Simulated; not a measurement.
Computed with an electronic-structure code (plane waves, PAW, 420 eV cutoff): PBE+U (U_eff = 4 eV on X's open shell), scalar-relativistic, collinear spin, Γ-centred 8×8×8 mesh, 0.05 eV Gaussian smearing; PAW files: the program's generated set soft_2.

The calculation on XTe, where X is one element, gave:

```yaml
Space_group: Pm-3m (No. 221)
Conventional_cell: a = 3.859 Å, b = 3.859 Å, c = 3.859 Å, α = 90.00°, β = 90.00°, γ = 90.00°
Volume: 28.74 Å³/atom
Band_gap: zero (metallic)
Density_of_states_at_the_Fermi_level: 0.30 states/(eV·atom)
Magnetic_state: ferromagnetic
Site_spin_moments: X 7.31; Te -0.06 μB
Spin_moment_of_the_cell: 7.79 μB
Bader_charges: X 1.15; Te -1.15 e
f_electrons_orthogonalised_atomic_orbitals: X 7.05
```

Sites: X on 1a, Te on 1b.

Problem. Which element is X?
A. Th
B. Cm
C. Ac
D. Ra

Solution. B. X is Cm, so the compound is CmTe.

This is a trial structure: such lanthanide and actinide compounds mostly take the rock-salt structure.

Spin–orbit coupling, which matters for such heavy elements, is left out. The run wasn't fully tested for a lower electronic state. Site moments are of spin, integrated over atomic spheres.

Cost: the run behind this (2 atoms in its input, 2 SCF iterations) took 54 s (wall time) on 2 threads (processor not recorded). The program was a development build.
